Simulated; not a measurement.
Cu3N (ReO3 type, space group Pm-3m): scan of one atom of the cell

Starting cell, Cu$_{3}$N (ReO3 type, space group Pm-3m):

```
CELL_PARAMETERS angstrom
      3.82697     0.00000     0.00000
      0.00000     3.82697     0.00000
      0.00000     0.00000     3.82697
ATOMIC_POSITIONS crystal
  N  0.00000 0.00000 0.00000
  Cu 0.50000 0.00000 0.00000
  Cu 0.00000 0.00000 0.50000
  Cu 0.00000 0.50000 0.00000
```

In this cell atom 4 (Cu, nearest neighbour N at 1.913 Å; its periodic images, 3.8 Å or more away, move with it) is moved by s along Cartesian x, unit vector (1.000, 0.000, 0.000); all other atoms and the cell stay fixed.

All values below come from PBE (plane waves to 420 eV, PAW, scalar-relativistic). k mesh 7×7×7 (Γ-centred), Fermi-Dirac smearing 0.05 eV. The energy includes the smearing's −TS. Stress and pressure are positive under compression. F∥ is the force on the atom along that direction. Cu3N is run without spin polarisation. Cu3N was relaxed with its symmetry unable to fall. ΔE is measured from the undisplaced structure.

```
s (Å)   ΔE (meV/cell)  P (GPa)  F∥ (eV/Å)
------  -------------  -------  ---------
-0.380          166.9     0.31      1.010
-0.304          100.6     0.14      0.742
-0.228           53.3     0.04      0.507
-0.152           22.5    -0.02      0.310
-0.076            5.4    -0.04      0.145
0.000             0.0    -0.05      0.000
0.076             5.4    -0.04     -0.145
0.152            22.5    -0.02     -0.310
0.228            53.3     0.04     -0.507
0.304           100.6     0.14     -0.742
0.380           166.9     0.31     -1.010
```

Summary:

```
Quantity                                                                                                                                                  Value
--------------------------------------------------------  -----------------------------------------------------------------------------------------------------
Energy at s = 0.380 Å                                                                                                                            166.9 meV/cell
Force along the line at s = -0.380 Å                                                                                                                  1.01 eV/Å
Symmetry of the curve                                                                                                             even: the same for both signs
Shape of the curve                                                                               a single well with its minimum at or next to zero displacement
Force constant k = d²E/ds² at s = 0 (finite differences)                                                                                             1.87 eV/Å²
Harmonic estimate at the end of the scan                  ½ks² = 134.7 meV/cell against the computed 166.9 meV/cell, so the well is stiffer than harmonic there
```

(For displaced atoms, the force is minus the slope of the energy, and its curvature is a force constant, which sets phonon frequencies.)
